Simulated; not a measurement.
Molecular dynamics on a 2×2×1 supercell (16 atoms) of TlSbS₂ (ordering on rocksalt), relaxed with r2SCAN. Forces come from PBE: Langevin thermostat and barostat (NPT), 1700 K, steps of 3 fs. Classical nuclei, no spin polarisation; a few dozen steps show the first response, not equilibrium. The structure comes from a prototype and may be hypothetical.

```yaml
crystal:
  lattice:
    - [8.1766688619, 0.0, 0.0]
    - [0.0, 8.1766688619, 0.0]
    - [0.0, 0.0, 5.7916131716]
  atoms:
    - { symbol: Tl, position: [0.0, 0.0, 0.0] }
    - { symbol: S, position: [0.0, 0.0, 0.5] }
    - { symbol: Sb, position: [0.25, 0.25, 0.5] }
    - { symbol: S, position: [0.25, 0.25, 0.0] }
    - { symbol: Tl, position: [0.0, 0.5, 0.0] }
    - { symbol: S, position: [0.0, 0.5, 0.5] }
    - { symbol: Sb, position: [0.25, 0.75, 0.5] }
    - { symbol: S, position: [0.25, 0.75, 0.0] }
    - { symbol: Tl, position: [0.5, 0.0, 0.0] }
    - { symbol: S, position: [0.5, 0.0, 0.5] }
    - { symbol: Sb, position: [0.75, 0.25, 0.5] }
    - { symbol: S, position: [0.75, 0.25, 0.0] }
    - { symbol: Tl, position: [0.5, 0.5, 0.0] }
    - { symbol: S, position: [0.5, 0.5, 0.5] }
    - { symbol: Sb, position: [0.75, 0.75, 0.5] }
    - { symbol: S, position: [0.75, 0.75, 0.0] }
kpoints:
  mp_grid: { grid: [2, 2, 2] }
hamiltonian:
  xc: pbe
scf:
  occupations: { method: fermi_dirac, width: 0.146 }
md:
  ensemble: npt_langevin
  temperature: 1700
  timestep: 3.0
  n_steps: 40
  initial_velocities: maxwell_boltzmann
  seed: 8379
```

Command: `dft run input.yaml --threads 4 --pin off --max-ram 3686MiB --backend cpu --events-out ev --progress --plain --runs-dir out`. It took 5.6 min on 4 threads of Arm Neoverse N1, with other jobs on the host; peak host memory 1.6 GiB.

```tsv
step	t (fs)	T (K)	free energy F from step 0 (meV/atom)	kinetic energy (meV/atom)	pressure (GPa)	volume (Å³/atom)	largest force (eV/Å)
0	0	1594	0.0	206.0	2.43	24.20	0.00
1	3	1486	0.3	192.1	2.40	24.20	0.13
2	6	1418	1.1	183.3	2.46	24.20	0.28
3	9	1418	2.2	183.3	2.65	24.19	0.44
4	12	1461	3.5	188.8	2.92	24.18	0.59
5	15	1384	5.3	178.9	3.15	24.17	0.71
6	18	1369	8.2	176.9	3.46	24.17	0.83
7	21	1188	12.2	153.6	3.69	24.18	1.00
8	24	1176	16.5	152.0	4.00	24.19	1.13
9	27	1148	20.5	148.4	4.31	24.21	1.24
10	30	1136	23.8	146.8	4.60	24.24	1.33
11	33	1211	25.7	156.5	4.94	24.28	1.42
12	36	1198	26.7	154.8	5.23	24.32	1.47
13	39	1056	27.3	136.5	5.44	24.36	1.69
14	42	1096	26.7	141.6	5.73	24.41	1.89
15	45	1152	26.0	148.9	6.01	24.46	1.98
16	48	1037	26.1	134.1	6.22	24.52	2.02
17	51	982	27.1	127.0	6.47	24.59	2.04
18	54	1046	28.9	135.2	6.76	24.67	2.06
19	57	1113	31.5	143.9	7.01	24.77	2.18
20	60	1167	34.3	150.9	7.20	24.88	2.50
21	63	1222	37.9	158.0	7.35	25.01	2.75
22	66	1333	42.2	172.4	7.51	25.14	2.88
23	69	1222	46.8	158.0	7.48	25.28	2.87
24	72	1293	51.0	167.2	7.48	25.41	2.69
25	75	1124	53.4	145.3	7.27	25.54	2.60
26	78	1155	53.9	149.2	7.13	25.66	2.64
27	81	1040	51.5	134.5	6.84	25.77	2.56
28	84	1145	45.8	148.0	6.55	25.88	2.40
29	87	1322	37.8	170.9	6.22	25.98	2.09
30	90	1272	29.3	164.4	5.72	26.09	1.76
31	93	1508	22.1	194.9	5.36	26.20	1.65
32	96	1593	15.9	205.9	4.97	26.32	1.52
33	99	1564	10.8	202.2	4.60	26.45	1.76
34	102	1606	6.6	207.6	4.34	26.58	1.94
35	105	1702	4.0	220.1	4.19	26.71	2.07
36	108	1853	3.3	239.5	4.21	26.82	2.14
37	111	1752	6.0	226.4	4.20	26.95	2.15
38	114	1849	13.0	239.0	4.38	27.08	2.25
39	117	1584	23.9	204.8	4.47	27.19	3.55
40	120	1508	35.9	194.9	4.67	27.31	4.98
```

The temperature starts at 1594 K, is lowest at step 17 (982 K, 51 fs) and ends at 1508 K. 

Positions (Å) and forces (eV/Å) at step 40:
```
cell (Å): 8.513 0.000 0.000; 0.000 8.513 0.000; 0.000 0.000 6.030
Tl   0.228  -0.030   0.248    -1.276  -0.988  -0.248
S    0.370   0.250   3.251    -0.626  -0.136  -0.083
Sb   2.199   1.755   2.857     0.467   0.531  -0.595
S    1.586   2.085   0.092     1.689   0.778   0.814
Tl   0.100   4.479   0.157    -0.715  -0.219   0.307
S    1.095   4.157   3.529    -0.954  -0.893  -0.380
Sb   2.098   6.235   2.946     1.293   0.660   4.759
S    2.107   6.401   0.821     0.189  -0.054  -4.565
Tl   4.035  -0.154   0.005    -0.355   1.067  -0.176
S    4.356  -0.044   2.941     0.702   0.824   0.045
Sb   6.462   1.953   2.780    -0.742  -0.259  -0.513
S    6.474   1.992   0.406    -0.084  -0.083   0.563
Tl   4.407   4.223  -0.031    -0.388  -0.325  -0.361
S    4.840   4.575   2.769     0.522   0.014   0.769
Sb   6.702   6.077   3.425    -0.937   0.224   0.259
S    5.968   6.697  -0.308     1.213  -1.140  -0.595
```
